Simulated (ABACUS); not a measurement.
## Checks by hand on AlN (P6_3mc, 4 atoms in the cell; from Materials Project mp-661)

```
AlN
1.0
    3.12859     0.00000     0.00000
   -1.56429     2.70944     0.00000
    0.00000     0.00000     5.01696
Al N
2 2
Direct
  0.66667   0.33333   0.49929
  0.33333   0.66667   0.99929
  0.66667   0.33333   0.88071
  0.33333   0.66667   0.38071
```

All values come from this method and carry its errors: PBE, PseudoDojo 0.5 standard norm-conserving PBE (tails mended) pseudopotentials (plane waves; ABACUS).

Main settings: KPT = Gamma 10 10 6 0 0 0; basis_type = pw; dft_functional = PBE; ecutwfc = 84 Ry; smearing_method = fixed; potentials = PseudoDojo 0.5 standard norm-conserving PBE (tails mended); symmetry = 1; symmetry_prec = 1e-05.

The structure comes from a collection of computed structures, made at another level of theory; the collection holds predicted forms beside known ones.

The cell holds 287.0 bohr³ and the plane-wave cutoff is 84.0 Ry.

### Question
How many plane waves does a k-point need, and how does the count grow with the cutoff?

### Answer
In Rydberg units |k + G|² ≤ E, a sphere of radius √84.0 = 9.165 bohr⁻¹. Each G takes (2π)³/V of reciprocal space, so N = V E^(3/2)/(6π²) = 287.0 × 769.9/59.218 = 3731. The program's largest count at a k-point is 3760; single k-points scatter about the estimate. The count grows as E^(3/2): 20 % more cutoff means 31 % more plane waves.

The cell was also run at V = 42.102 Å³ (F = -696.30368 eV, P = 1.90 GPa) and V = 42.953 Å³ (F = -696.30335 eV, P = -1.97 GPa), scaled uniformly; the base has V = 42.527 Å³, P = -0.09 GPa and F₀ = -696.30608 eV.

### Question
Check the pressure against the energies, and estimate the bulk modulus and the volume of zero pressure.

### Answer
P = −dF/dV ≈ −(0.00033 eV)/(0.851 Å³) = -0.00039 eV/Å³; times 160.218 GPa per eV/Å³ this is -0.06 GPa, against -0.09 GPa from the stress tensor. B = −V dP/dV ≈ −42.527 × (-3.87 GPa)/(0.851 Å³) = 193 GPa at this volume. The curvature of the energies, B = V (F₊ + F₋ − 2F₀)/(ΔV/2)², gives 193 GPa. To first order the pressure vanishes at V0 ≈ V(1 + P/B) = 42.51 Å³, so all lengths change by about -0.02 %. Shape and fractional positions were held, which usually makes B too large where they are free.

A band-structure run on this density gave a gap of 4.05 eV along the path. From the bottom of the conduction band at Γ toward M, the level moves away from the edge by 0.0659 eV at Δk = 0.0725 Å⁻¹ and by 0.2492 eV at Δk = 0.1449 Å⁻¹. From the top of the valence band at Γ toward M, the level moves away from the edge by 0.0046 eV at Δk = 0.0725 Å⁻¹ and by 0.0202 eV at Δk = 0.1449 Å⁻¹.

### Question
Estimate the effective masses, and the wavelength of a photon at the gap.

### Answer
For a parabola ΔE = ħ²Δk²/(2m*), with ħ²/(2mₑ) = 3.810 eV Å², so m*/mₑ = 3.810 Δk²/ΔE. At the bottom of the conduction band: 3.810 × 0.0725²/0.0659 = 0.30 from the nearer point and 0.32 from the farther. At the top of the valence band: 3.810 × 0.0725²/0.0046 = 4.35 from the nearer point and 3.96 from the farther. Where the two differ the band is not parabolic over this range, and the mass at the edge lies beyond the nearer value. These are masses along one direction, for the outermost band, at this level of theory and without spin-orbit coupling. The gap corresponds to λ = 1239.8 nm eV/4.05 eV = 306 nm; semi-local functionals usually give gaps below the measured ones.

“Tails mended”: in these copies of the files the far tail of each local potential was reset to the Coulomb form.
